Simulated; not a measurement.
A run. Input:

Input:
```yaml
crystal:
  lattice:
    - [3.8427093328, 0.0, 0.0]
    - [0.0, 3.8427093328, 0.0]
    - [0.0, 0.0, 4.4854903776]
  atoms:
    - { symbol: Ti, position: [0.5, 0.5, 0.5918793756] }
    - { symbol: Pb, position: [0.0, 0.0, 0.14038289] }
    - { symbol: O, position: [0.0, 0.5, 0.4889405938] }
    - { symbol: O, position: [0.5, 0.0, 0.4889405938] }
    - { symbol: O, position: [0.5, 0.5, 0.9800565467] }
kpoints:
  mp_grid: { grid: [6, 6, 6] }
hamiltonian:
  xc: r2scan
  pseudopotentials: { paw: { folder: ./paw }, kind: paw }
scf:
  occupations: { method: fixed }
phonons:
  method: dfpt
  response_accuracy: low
  qmesh: [3, 3, 2]
  interpolated_qmesh: [14, 14, 12]
  dielectric: true
  rigid_motions: translations
  temperatures: { t_max: 1000, t_step: 50 }
  qpath:
    path:
      - [[0.0, 0.0, 0.0], [0.0, 0.5, 0.0], [0.5, 0.5, 0.0], [0.0, 0.0, 0.0], [0.0, 0.0, 0.5], [0.0, 0.5, 0.5], [0.5, 0.5, 0.5], [0.0, 0.0, 0.5]]  # Γ-X-M-Γ-Z-R-A-Z
      - [[0.0, 0.5, 0.0], [0.0, 0.5, 0.5]]  # X-R
      - [[0.5, 0.5, 0.0], [0.5, 0.5, 0.5]]  # M-A
    npoints: 9
```

Output (shortened):

```
WARN phonons: the dynamical matrix that this run interpolates holds no multipole term above the dipole-dipole one, and a site of this crystal is no centre of …
Pseudopotential: Ti, paw, valence charge 12
Pseudopotential: Pb, paw, valence charge 14
Pseudopotential: O, paw, valence charge 6
Functional definition: r2SCAN
Crystal: 5 atoms, lattice volume = 66.235 Å³
Basis set: ecut = 500 eV, 1685 PW (Γ), exchange–correlation on 180×180×216 points (216 copies of the dense FFT grid, shifted against one another)
Bands: 27, of which v1, the nominal top of the filled ones, is band 22 counted from 1 (21 counted from 0)
Symmetry: 8 space group operations
k-points: 112 of 216 (irreducible under 1 space group operation, time reversal used)
SCF 1 converged in 12 iterations: F = -16137.970297 eV  dr2 = 5.03e-11
── the response to a field inside a basis, on 6×6×6 k-points: an SCF that follows is theirs, and a resumed run solves both again ──
Crystal: 5 atoms, lattice volume = 66.235 Å³
Bands: 23, of which v1, the nominal top of the filled ones, is band 22 counted from 1 (21 counted from 0)
k-points: 18 of 216 (time reversal used)
SCF 1 converged in 4 iterations: F = -16137.949641 eV  dr2 = 1.50e-8
WARN: field response: ε∞ stands inside a basis, on 6×6×6 points …
WARN: on the 14×14×12 q-mesh 8 entries of the irreducible table, 3.401e-2 modes per cell, the lowest at -23.19 cm⁻¹, stand at or below zero and are read as no …
SCF converged after 12 iterations
Free energy (F): -16137.970297 eV
Harris-Foulkes:  -16137.970297 eV  (|F-HF|=1.82e-11)
Internal energy: -16137.970297 eV  (E = F + TS)
E sigma→0 (E₀):  -16137.970297 eV
Fermi energy:    9.542720 eV
--- Per-component energies (eV) ---
  E_band       = -241.005697
  E_kinetic    = 1080.556508
  E_local      = -2868.408074  (includes V_loc(G=0)·N_el)
  E_nonlocal   = 517.470748
  E_hartree    = 1096.283342
  E_xc         = -522.717814
  E_vxc        = -623.985590  (∫ρ·V_xc dr)
  E_paw        = -11958.478024  (= ΣΔE_a)
  E_vpaw       = -580.218231  (= ΣTr[D̂ρ^β])
  E_aug_tail   = 0.000765  (compensation charges beyond the density's cutoff)
  E_vtau       = 41.011550  (kinetic-family band-sum trace: ∫τ·v_τ [+ j·A + Jᵃ·Aᵃ] dr)
  E_ewald      = -3483.293771
  E_core_change = 0.616022  (= ΣΔE_core)
  E_smearing   =  0.000000  (= −TS)
  E_closure    = 0.000000  (closes the sum)
  Σ components = -16137.970297   (vs F -16137.970297, Δ=0.00e0)
--- Band table (eV; the first three rows and the last of 112) ---
  k-point 0: bands = ["-49.5152", "-24.9046", "-24.6759", "-24.6759", "-9.6724", "-8.6738", "-8.3438", "-6.5501", "-6.5501", "-6.5107", "-6.5001", "-6.3899", "2.9920", "5.4435", "5.4435", "6.2713", "6.7312", "6.7312", "7.0032", "7.2405", "8.0789", "8.0789", …
  k-point 1: bands = ["-49.5152", "-24.9077", "-24.6758", "-24.6758", "-9.6239", "-8.6657", "-8.3466", "-6.5525", "-6.5525", "-6.5105", "-6.4994", "-6.4010", "2.6858", "5.3942", "5.3942", "6.5334", "6.7917", "6.7917", "7.0274", "7.2236", "8.0859", "8.0859", …
  k-point 2: bands = ["-49.5151", "-24.9140", "-24.6756", "-24.6756", "-9.5218", "-8.6494", "-8.3567", "-6.5574", "-6.5574", "-6.5101", "-6.4980", "-6.4236", "2.2131", "5.3030", "5.3030", "6.2206", "6.9131", "6.9131", "7.1903", "7.9378", "8.0925", "8.0925", …
  k-point 111: bands = ["-49.5118", "-24.9076", "-24.7516", "-24.7516", "-8.6441", "-8.6441", "-8.3451", "-6.4965", "-6.4753", "-6.3696", "-6.2219", "-6.2219", "2.2626", "4.4929", "4.5490", "4.5490", "5.2856", "5.7308", "5.7955", "8.3155", "8.3155", "8.9230", …
--- Phonons (Γ-DFPT): 9 representative perturbations + reference, on 112 of 216 k-points (Σ response iterations 64) ---
  ASR residual: 3.987e-4 → 0.000e0 eV/Å²; symmetrization residual: 1.142e-4 eV/Å²
  ASR residual per site (eV/Å²): 3.99e-4 1.17e-4 2.97e-4 2.97e-4 3.65e-4
  Γ frequencies (cm⁻¹): 0.00 0.00 0.00 98.91 98.91 170.95 248.97 248.97 276.62 276.62 284.66 400.98 512.86 512.86 739.46
  ε∞ (high-frequency dielectric tensor):
        6.035750     0.000000     0.000000
        0.000000     6.035750     0.000000
        0.000000     0.000000     5.723500
  ε⁰ (static dielectric tensor: ions relaxed, cell fixed):
       51.476083     0.000000     0.000000
        0.000000    51.476083     0.000000
        0.000000     0.000000    16.842971
  ε⁰ − ε∞ (ionic part):
       45.440333     0.000000     0.000000
        0.000000    45.440333     0.000000
        0.000000     0.000000    11.119470
  softest optical mode at Γ: 98.91 cm⁻¹; the repairs (sum rule, projections) moved no ω² at Γ by more than (5.94 cm⁻¹)²
  Born effective charges Z* (e; rows j = field, columns β = displacement):
    site 0:
         5.55170    0.00000    0.00000
         0.00000    5.55170    0.00000
         0.00000    0.00000    4.84354
    site 1:
         3.63164    0.00000    0.00000
         0.00000    3.63164    0.00000
         0.00000    0.00000    3.32474
    site 2:
        -4.63181    0.00000    0.00000
         0.00000   -2.60742    0.00000
         0.00000    0.00000   -2.06786
    site 3:
        -2.60742    0.00000    0.00000
         0.00000   -4.63181    0.00000
         0.00000    0.00000   -2.06786
    site 4:
        -1.94410    0.00000    0.00000
         0.00000   -1.94410    0.00000
         0.00000    0.00000   -4.03256
  Z* charge neutrality: 1.630e-3 e pre-enforcement
  solved inside a basis spanned on kpoints, on 6×6×6 k-points, its susceptibility summed on 10×10×10: ε∞ is read to err by 2.0e-2, Z* by 2.4e-2 e (field_mesh …
  optical modes at Γ without the LO–TO term, one row a degenerate level:
      ω (cm⁻¹)  modes    IR ((D/Å)²/amu)
         98.91      2            13.1898
        170.95      1             5.8906
        248.97      2            83.3833
        276.62      2             2.2481
        284.66      1             0.0000
        400.98      1            15.0675
        512.86      2            26.2068
        739.46      1            27.3614
  optical modes at Γ + LO–TO along q̂ = [1.0000, 0.0000, 0.0000]:
      ω (cm⁻¹)  modes    IR ((D/Å)²/amu)
         98.91      1             6.5949
        124.47      1             0.1581
        170.95      1             5.8906
        248.97      1            41.6917
        275.89      1             0.0049
        276.62      1             1.1241
        284.66      1             0.0000
        400.98      1            15.0675
        437.03      1             6.6069
        512.86      1            13.1034
        679.87      1            55.7442
        739.46      1            27.3614
  optical modes at Γ + LO–TO along q̂ = [0.0000, 1.0000, 0.0000]:
      ω (cm⁻¹)  modes    IR ((D/Å)²/amu)
         98.91      1             6.5949
        124.47      1             0.1581
        170.95      1             5.8906
        248.97      1            41.6917
        275.89      1             0.0049
        276.62      1             1.1241
        284.66      1             0.0000
        400.98      1            15.0675
        437.03      1             6.6069
        512.86      1            13.1034
        679.87      1            55.7442
        739.46      1            27.3614
  optical modes at Γ + LO–TO along q̂ = [0.0000, 0.0000, 1.0000]:
      ω (cm⁻¹)  modes    IR ((D/Å)²/amu)
         98.91      2            13.1898
        213.20      1             1.3383
        248.97      2            83.3833
        276.62      2             2.2481
        284.66      1             0.0000
        474.85      1             7.8639
        512.86      2            26.2068
        858.91      1            39.1174
  non-analytic LO–TO correction: the dipole-dipole term of the run's Born effective charges and high-frequency dielectric tensor (where they are solved with …
--- Phonons (arbitrary-q DFPT): 6 irreducible q on the 3×3×2 mesh ---
  q = [0.0000, 0.0000, 0.0000] (star 1, of the zone-centre solve; hermiticity 7.20e-6, symmetrization 1.17e-7): 0.00 0.00 0.00 98.91 98.91 170.95 248.97 248.97 276.62 276.62 284.66 400.98 512.86 512.86 739.46
  q = [0.0000, 0.0000, -0.5000] (star 1, 9 solved perturbations in 504 linear systems a pass and spin channel, the states on 64 of 216 k-point pairs; hermiticity 6.24e-6, symmetrization 4.17e-13): 50.23 50.23 99.67 156.42 156.42 169.43 197.62 197.62 291.46 …
  q = [0.0000, 0.3333, 0.0000] (star 4, 15 solved perturbations on 96 of 216 k-point pairs; hermiticity 2.56e-5, symmetrization 3.71e-11): 53.85 66.81 94.57 142.11 169.41 239.84 277.48 291.15 301.15 325.82 374.69 481.45 483.38 653.45 745.42
  q = [0.0000, 0.3333, -0.5000] (star 4, 15 solved perturbations on 96 of 216 k-point pairs; hermiticity 2.21e-5, symmetrization 3.88e-11): 56.36 63.16 73.55 137.24 171.41 178.92 265.36 290.76 326.07 331.34 395.40 413.59 478.90 609.30 830.73
  q = [0.3333, 0.3333, 0.0000] (star 4, 9 solved perturbations in 1116 linear systems a pass and spin channel, the states on 144 of 216 k-point pairs; hermiticity 2.14e-5, symmetrization 6.51e-11): 69.14 73.47 81.92 135.45 204.19 225.13 226.37 295.76 340.07 …
  q = [0.3333, 0.3333, -0.5000] (star 4, 9 solved perturbations in 1116 linear systems a pass and spin channel, the states on 144 of 216 k-point pairs; hermiticity 1.62e-5, symmetrization 3.20e-11): 68.27 71.68 82.48 149.36 179.92 187.78 209.85 297.50 338.91 …
  sum rule: each row above includes the acoustic sum rule's correction from the zone centre's row sums; it moved no ω² by more than (2.49 cm⁻¹)²
  mesh force constants: q→R imaginary residual 1.13e-16; ASR residual 3.987e-4 → 0.000e0 eV/Å²; symmetrization residual 1.066e-14 eV/Å²
  interpolated dispersion: 85 rows × 15 modes
  density of states and harmonic sums: on the 14×14×12 q-mesh, interpolated from the force constants of a 3×3×2 supercell (with the dipole–dipole term)
  largest difference from the sums on the solved wave vectors: F 3.44e-2 eV, S 4.59e-5 and C_V 1.11e-5 eV/K
  zero-point energy: 0.288403 eV/cell   skipped modes (ω ≤ 0): 11, of them read as no rigid motion or as one in doubt …
```

Cost: around 60 core-minutes (rough) on shared cores.

Space group P4mm. Its axis ratio c/a = 1.17 departs by over 6 % from that of the usual cell of this phase: another minimum, or an error of the functional. Symmetry was held in the r²SCAN relaxation. The run is not spin-polarised. Spin–orbit coupling is left out wherever it is not named.

Potentials: the earlier of the program's two PAW sets.

The program is a plane-wave DFT code.
